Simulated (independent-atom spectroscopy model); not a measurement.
# X-ray reflectivity of La / GaAs

Simulated: specular X-ray reflectivity by Parratt recursion with Névot-Croce roughness and Henke factors; no beam divergence or background; θ is the grazing angle of incidence, not 2θ. Photon energy 6930.3 eV; layers from the top.

```tsv
layer	density (g/cm³)	thickness (nm)	roughness of its top (nm)
La	5.71	27.5	0.18
GaAs	5.32	substrate	0.31
```

```
θ (°)  log₁₀ R
 0.09    -0.05
 0.13    -0.08
 0.17    -0.11
 0.21    -0.14
 0.25    -0.19
 0.29    -0.26
 0.33    -0.41
 0.37    -0.65
 0.41    -1.03
 0.45    -1.25
 0.49    -1.43
 0.53    -1.71
 0.57    -1.87
 0.61    -1.91
 0.65    -2.07
 0.69    -2.31
 0.73    -2.38
 0.77    -2.37
 0.81    -2.50
 0.85    -2.72
 0.89    -2.80
 0.93    -2.75
 0.97    -2.82
 1.01    -3.02
 1.05    -3.15
 1.09    -3.09
 1.13    -3.09
 1.17    -3.23
 1.21    -3.43
 1.25    -3.42
 1.29    -3.35
 1.33    -3.42
 1.37    -3.61
 1.41    -3.71
 1.45    -3.62
 1.49    -3.60
 1.53    -3.74
 1.57    -3.92
 1.61    -3.90
 1.65    -3.81
 1.69    -3.86
 1.73    -4.04
 1.77    -4.14
 1.81    -4.05
 1.85    -4.01
 1.89    -4.12
 1.93    -4.30
 1.97    -4.30
 2.01    -4.20
 2.05    -4.22
```

The reflectivity stays below one half from 0.33° on. Away from its ends the grid shows 7 minima deeper than 0.02 in log₁₀ R, and log₁₀ R is -4.2 at 2.05°.
